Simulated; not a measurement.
Input file for the unnamed code:

Unnamed-code input:
```yaml
crystal:
  lattice:
    - [6.9033150658, 5.9250116724, 0.0]
    - [-6.9033150658, 5.9250116724, 0.0]
    - [-0.1040472135, 0.0, 6.688561266]
  atoms:
    - { symbol: In, position: [0.5692960394, 0.8803017296, 0.3857657341] }
    - { symbol: In, position: [0.4307039606, 0.1196982704, 0.6142342659] }
    - { symbol: In, position: [0.8803017296, 0.5692960394, 0.6142342659] }
    - { symbol: In, position: [0.1196982704, 0.4307039606, 0.3857657341] }
    - { symbol: In, position: [0.5352318126, 0.4647681874, 0.2814418711] }
    - { symbol: In, position: [0.4647681874, 0.5352318126, 0.7185581289] }
    - { symbol: In, position: [0.2943083169, 0.1574402456, 0.1965025926] }
    - { symbol: In, position: [0.7056916831, 0.8425597544, 0.8034974074] }
    - { symbol: In, position: [0.1574402456, 0.2943083169, 0.8034974074] }
    - { symbol: In, position: [0.8425597544, 0.7056916831, 0.1965025926] }
    - { symbol: In, position: [0.2370767953, 0.7629232047, 0.0662865761] }
    - { symbol: In, position: [0.7629232047, 0.2370767953, 0.9337134239] }
    - { symbol: In, position: [0.1662092331, 0.8337907669, 0.4996871403] }
    - { symbol: In, position: [0.8337907669, 0.1662092331, 0.5003128597] }
    - { symbol: Cu, position: [0.9968472131, 0.7827531885, 0.8472865259] }
    - { symbol: Cu, position: [0.0031527869, 0.2172468115, 0.1527134741] }
    - { symbol: Cu, position: [0.7827531885, 0.9968472131, 0.1527134741] }
    - { symbol: Cu, position: [0.2172468115, 0.0031527869, 0.8472865259] }
    - { symbol: Cu, position: [0.4821929947, 0.2923289548, 0.9386802001] }
    - { symbol: Cu, position: [0.5178070053, 0.7076710452, 0.0613197999] }
    - { symbol: Cu, position: [0.2923289548, 0.4821929947, 0.0613197999] }
    - { symbol: Cu, position: [0.7076710452, 0.5178070053, 0.9386802001] }
    - { symbol: Cu, position: [0.8888598882, 0.8888598882, 0.5] }
    - { symbol: Cu, position: [0.1111401118, 0.1111401118, 0.5] }
    - { symbol: Cu, position: [0.5908771638, 0.1820687528, 0.2748456974] }
    - { symbol: Cu, position: [0.4091228362, 0.8179312472, 0.7251543026] }
    - { symbol: Cu, position: [0.1820687528, 0.5908771638, 0.7251543026] }
    - { symbol: Cu, position: [0.8179312472, 0.4091228362, 0.2748456974] }
    - { symbol: Cu, position: [0.9513083376, 0.0486916624, 0.8332155501] }
    - { symbol: Cu, position: [0.0486916624, 0.9513083376, 0.1667844499] }
    - { symbol: Cu, position: [0.5, 0.0, 0.0] }
    - { symbol: Cu, position: [0.0, 0.5, 0.0] }
    - { symbol: Cu, position: [0.6486031172, 0.3513968828, 0.606814447] }
    - { symbol: Cu, position: [0.3513968828, 0.6486031172, 0.393185553] }
kpoints:
  mp_grid: { grid: [5, 5, 6] }
hamiltonian:
  xc: r2scan
  pseudopotentials: { kind: paw }
scf:
  occupations: { method: gaussian, width: 0.1 }
relax:
  f_tol: 0.01
  max_steps: 60
  cell: { stress_tol: 0.015 }
output: { eigenvalues: true }
```

Output (shortened):

```
Relaxation: its limit of steps is 60 (relax.max_steps)
Pseudopotentials: kind: paw
Pseudopotential: In, paw, valence charge 13
Pseudopotential: Cu, paw, valence charge 19
Functional definition: r2SCAN
Crystal: 34 atoms, lattice volume = 547.154 Å³
Basis set: ecut = 500 eV, 13923 PW (Γ), exchange–correlation on 288×288×200 points (64 copies of the dense FFT grid, shifted against one another)
Bands: 338, of which v1, the nominal top of the filled ones, is band 281 counted from 1 (280 counted from 0)
Symmetry: 4 space group operations
Space group: C2/m (ITA 12), of the structure as read, at distance tolerance 8.2e-5 Å
k-points: 48 of 150
PAW frozen core: In, regenerated for the run's functional
PAW frozen core: Cu, regenerated for the run's functional
Initial wavefunctions: pseudopotential atomic-orbital guess
Eigensolver: davidson
Functional: x = r2scan, c = r2scan; τ floored in thin density (d = 2e-4 eV/Å³)
all-band conjugate gradients solve this SCF's bands
SCF 1 converged in 15 iterations: F = -211191.968283 eV  dr2 = 2.27e-8
relax step   1: F+E_penalty+E_count = -211191.96828299 eV  Δ(F+E_penalty+E_count) = +0.000e0 eV  max|allowed force component| = 2.395e-2 eV/Å  Δτ_max = 0.0000 Å  P = +0.022 GPa  Ω = 547.154 Å³  (15 SCF iters, dr2 threshold 1.00e-7 eV, accepted)
density extrapolation: transplant  |δρ|_rms = 4.851e-2 e/Å³  SAD shift = 1.104e-2 e/Å³
Crystal: 34 atoms, lattice volume = 547.204 Å³
Basis set: ecut = 500 eV, 13939 PW (Γ), exchange–correlation on 288×288×200 points (64 copies of the dense FFT grid, shifted against one another)
Initial density: handed on by an earlier stage of this run
Initial wavefunctions: those handed on with the density
SCF 2 converged in 9 iterations: F = -211191.969034 eV  dr2 = 2.24e-8
relax step   2: F+E_penalty+E_count = -211191.96903410 eV  Δ(F+E_penalty+E_count) = -7.511e-4 eV  max|allowed force component| = 8.859e-3 eV/Å  Δτ_max = 0.0039 Å  P = +0.002 GPa  Ω = 547.204 Å³  energy of the carried Pulay correction = -1.671e-5 eV  (9 SCF …
density extrapolation: transplant  |δρ|_rms = 4.850e-2 e/Å³  SAD shift = 1.225e-2 e/Å³
Crystal: 34 atoms, lattice volume = 547.253 Å³
Basis set: ecut = 500 eV, 13935 PW (Γ), exchange–correlation on 288×288×200 points (64 copies of the dense FFT grid, shifted against one another)
SCF 3 converged in 10 iterations: F = -211191.969174 eV  dr2 = 1.63e-9
relax step   3: F+E_penalty+E_count = -211191.96917404 eV  Δ(F+E_penalty+E_count) = -1.399e-4 eV  max|allowed force component| = 4.722e-3 eV/Å  Δτ_max = 0.0016 Å  P = -0.007 GPa  Ω = 547.253 Å³  energy of the carried Pulay correction = -3.325e-5 eV  (10 SCF …
Crystal: 34 atoms, lattice volume = 547.253 Å³
Initial wavefunctions: pseudopotential atomic-orbital guess (no wavefunctions were taken with the density)
SCF 4 converged in 9 iterations: F = -211191.969184 eV  dr2 = 4.19e-12
relax step   4: F+E_penalty+E_count = -211191.96918379 eV  Δ(F+E_penalty+E_count) = -9.749e-6 eV  max|allowed force component| = 4.728e-3 eV/Å  Δτ_max = 0.0000 Å  P = -0.007 GPa  Ω = 547.253 Å³  stress off target by 1.41e-2 GPa  SCF on the basis re-selected …
SCF converged after 9 iterations
Stability not checked: this state was not tested for a lower state beside it, because too few of the mixer's solves of this state at the end of the SCF gave a …
Free energy (F): -211191.969184 eV
Harris-Foulkes:  -211191.969184 eV  (|F-HF|=8.73e-11)
Internal energy: -211191.930250 eV  (E = F + TS)
E sigma→0 (E₀):  -211191.949717 eV
Entropy (-TS):   -0.038934 eV (-1.145 meV/atom)
Fermi energy:    14.411339 eV
--- Per-component energies (eV) ---
  E_band       = -8425.504730
  E_kinetic    = 9408.986270
  E_local      = -113042.517271  (includes V_loc(G=0)·N_el)
  E_nonlocal   = 13083.439927
  E_hartree    = 50049.680036
  E_xc         = -4492.361817
  E_vxc        = -3994.892294  (∫ρ·V_xc dr)
  E_paw        = -92176.762708  (= ΣΔE_a)
  E_vpaw       = -14264.686603  (= ΣTr[D̂ρ^β])
  E_aug_tail   = 0.003047  (compensation charges beyond the density's cutoff)
  E_vtau       = 284.802379  (kinetic-family band-sum trace: ∫τ·v_τ [+ j·A + Jᵃ·Aᵃ] dr)
  E_ewald      = -74029.893217
  E_core_change = 7.495482  (= ΣΔE_core)
  E_smearing   = -0.038934  (= −TS)
  E_closure    = 0.000000  (closes the sum)
  Σ components = -211191.969184   (vs F -211191.969184, Δ=0.00e0)
--- Forces (eV/Å), atoms counted from 1 ---
  atom   1  In     0.00168994     0.00003256    -0.00008864
  atom   2  In    -0.00168994    -0.00003256     0.00008864
  atom   3  In    -0.00168994     0.00003256     0.00008864
  atom   4  In     0.00168994    -0.00003256    -0.00008864
  atom   5  In    -0.00052848     0.00000000     0.00018601
  atom   6  In     0.00052848     0.00000000    -0.00018601
  atom   7  In    -0.00048364     0.00037441     0.00356199
  atom   8  In     0.00048364    -0.00037441    -0.00356199
  atom   9  In     0.00048364     0.00037441    -0.00356199
  atom  10  In    -0.00048364    -0.00037441     0.00356199
  atom  11  In    -0.00189704     0.00000000     0.00083619
  atom  12  In     0.00189704     0.00000000    -0.00083619
  atom  13  In    -0.00017005     0.00000000    -0.00115819
  atom  14  In     0.00017005     0.00000000     0.00115819
  atom  15  Cu    -0.00015392     0.00006636    -0.00472774
  atom  16  Cu     0.00015392    -0.00006636     0.00472774
  atom  17  Cu     0.00015392     0.00006636     0.00472774
  atom  18  Cu    -0.00015392    -0.00006636    -0.00472774
  atom  19  Cu     0.00257803    -0.00109726     0.00277025
  atom  20  Cu    -0.00257803     0.00109726    -0.00277025
  atom  21  Cu    -0.00257803    -0.00109726    -0.00277025
  atom  22  Cu     0.00257803     0.00109726     0.00277025
  atom  23  Cu     0.00000000     0.00046264     0.00000000
  atom  24  Cu     0.00000000    -0.00046264     0.00000000
  atom  25  Cu    -0.00233647     0.00083574    -0.00228229
  atom  26  Cu     0.00233647    -0.00083574     0.00228229
  atom  27  Cu     0.00233647     0.00083574     0.00228229
  atom  28  Cu    -0.00233647    -0.00083574    -0.00228229
  atom  29  Cu    -0.00188606     0.00000000     0.00243892
  atom  30  Cu     0.00188606     0.00000000    -0.00243892
  atom  31  Cu     0.00000000     0.00000000     0.00000000
  atom  32  Cu     0.00000000     0.00000000     0.00000000
  atom  33  Cu    -0.00170984     0.00000000     0.00004020
  atom  34  Cu     0.00170984     0.00000000    -0.00004020
  max |Σ_I F_I| component: 1.95e-18 eV/Å
--- Stress (GPa, compression-positive) ---
       -0.002836       0.000000       0.004836
        0.000000      -0.004650       0.000000
        0.004836       0.000000      -0.012079
  P = ⅓ Tr σ = -0.0065 GPa (-0.065 kbar)
  The stress holds the Pulay correction. Without it, at fixed plane waves, as pw.x and ABINIT print it: P = -0.0606 GPa
  The stress includes an estimate of the error left by incomplete SCF convergence (largest component  0.0000 GPa …
--- Band table (eV; the first three rows and the last of 48) ---
  k-point 0: bands = ["-102.7448", "-102.7448", "-102.5913", "-102.5913", "-102.5902", "-102.5902", "-102.5627", "-102.5612", "-102.5612", "-102.5605", "-102.5600", "-102.5593", "-102.4494", "-102.4492", "-102.4474", "-102.4474", "-102.4152", "-102.4136", …
  k-point 1: bands = ["-102.7448", "-102.7448", "-102.5913", "-102.5913", "-102.5902", "-102.5902", "-102.5627", "-102.5612", "-102.5612", "-102.5605", "-102.5600", "-102.5593", "-102.4494", "-102.4492", "-102.4474", "-102.4474", "-102.4152", "-102.4135", …
  k-point 2: bands = ["-102.7448", "-102.7448", "-102.5913", "-102.5913", "-102.5902", "-102.5902", "-102.5627", "-102.5612", "-102.5612", "-102.5605", "-102.5600", "-102.5593", "-102.4494", "-102.4492", "-102.4474", "-102.4474", "-102.4152", "-102.4135", …
  k-point 47: bands = ["-102.7448", "-102.7448", "-102.5913", "-102.5913", "-102.5902", "-102.5902", "-102.5627", "-102.5612", "-102.5612", "-102.5605", "-102.5600", "-102.5593", "-102.4494", "-102.4492", "-102.4474", "-102.4474", "-102.4152", "-102.4135", …
  band table: 338 of 338 bands, residual norms ≤ 1.0e-3 eV
--- Relaxed structure (3 steps of the walk, 3 accepted, 1 SCFs on fresh bases) ---
  F+E_penalty+E_count = -211191.96918379 eV   max|allowed force component| = 4.728e-3 eV/Å   (the final SCF, on the basis selected at the relaxed cell)
to start a new deck from the relaxed geometry:
  cell:  # Å, volume = 547.2527 Å³
    - [6.904940809316701, 5.9222555934865255, -0.008755578165910759]
    - [-6.904940809316701, 5.9222555934865255, 0.008755578165910759]
    - [-0.11255491950862301, 0.0, 6.691447392330929]
  atoms:
    - { symbol: In, position: [0.5691453930448747, 0.8803079546435117, 0.38596011925522067] }
    - { symbol: In, position: [0.4308546069551251, 0.11969204535648814, 0.6140398807447793] }
    - { symbol: In, position: [0.8803079546435117, 0.5691453930448747, 0.6140398807447793] }
    - { symbol: In, position: [0.11969204535648813, 0.4308546069551251, 0.38596011925522067] }
    - { symbol: In, position: [0.5350767377778156, 0.46492326222218433, 0.2818900337184376] }
    - { symbol: In, position: [0.46492326222218433, 0.5350767377778156, 0.7181099662815624] }
    - { symbol: In, position: [0.29410502749982737, 0.157375752295687, 0.19637959094163282] }
    - { symbol: In, position: [0.7058949725001725, 0.842624247704313, 0.8036204090583673] }
    - { symbol: In, position: [0.157375752295687, 0.29410502749982737, 0.8036204090583673] }
    - { symbol: In, position: [0.842624247704313, 0.7058949725001725, 0.19637959094163282] }
    - { symbol: In, position: [0.23704274641074344, 0.7629572535892566, 0.06634155370676302] }
    - { symbol: In, position: [0.7629572535892566, 0.23704274641074344, 0.9336584462932371] }
    - { symbol: In, position: [0.16629107047419942, 0.8337089295258006, 0.49938876088779444] }
    - { symbol: In, position: [0.8337089295258007, 0.16629107047419936, 0.5006112391122055] }
    - { symbol: Cu, position: [0.996911103744428, 0.7827803296593892, 0.8469459937616759] }
    - { symbol: Cu, position: [0.0030888962555719168, 0.21721967034061068, 0.15305400623832416] }
    - { symbol: Cu, position: [0.7827803296593892, 0.996911103744428, 0.15305400623832416] }
    - { symbol: Cu, position: [0.21721967034061065, 0.0030888962555719202, 0.8469459937616759] }
    - { symbol: Cu, position: [0.48224248105750045, 0.29216639016990276, 0.9389698453563954] }
    - { symbol: Cu, position: [0.5177575189424997, 0.7078336098300972, 0.06103015464360465] }
    - { symbol: Cu, position: [0.2921663901699028, 0.4822424810575004, 0.06103015464360465] }
    - { symbol: Cu, position: [0.7078336098300972, 0.5177575189424997, 0.9389698453563954] }
    - { symbol: Cu, position: [0.8889499015102268, 0.8889499015102268, 0.5] }
    - { symbol: Cu, position: [0.11105009848977326, 0.11105009848977326, 0.5] }
    - { symbol: Cu, position: [0.5909384932666083, 0.182107640507563, 0.2746944780836401] }
    - { symbol: Cu, position: [0.40906150673339176, 0.817892359492437, 0.7253055219163598] }
    - { symbol: Cu, position: [0.18210764050756298, 0.5909384932666083, 0.7253055219163598] }
    - { symbol: Cu, position: [0.817892359492437, 0.4090615067333918, 0.2746944780836401] }
    - { symbol: Cu, position: [0.9511509302916943, 0.04884906970830575, 0.8333519762747309] }
    - { symbol: Cu, position: [0.048849069708305805, 0.9511509302916942, 0.16664802372526927] }
    - { symbol: Cu, position: [0.49999999999999994, 2.920400195543377e-17, 0.0] }
    - { symbol: Cu, position: [2.920400195543377e-17, 0.49999999999999994, 0.0] }
    - { symbol: Cu, position: [0.6486628633791045, 0.35133713662089555, 0.6069915625945884] }
    - { symbol: Cu, position: [0.3513371366208956, 0.6486628633791044, 0.3930084374054116] }
```

Cost: around 2.2 core-hours (rough) on shared cores.

The first step of the workflow began from a Materials Project structure, measured or hypothetical; the Crystallography Open Database copy checked does not list it. Its standing as an ambient phase is unchecked. The r²SCAN relaxation kept the symmetry of its start; whether a distortion lowers the energy is not shown. The run is not spin-polarised. Scalar-relativistic: spin–orbit coupling is off unless named, which matters more the heavier the elements.

Potentials: the later of the program's two PAW sets.

The unnamed code is a plane-wave DFT program.
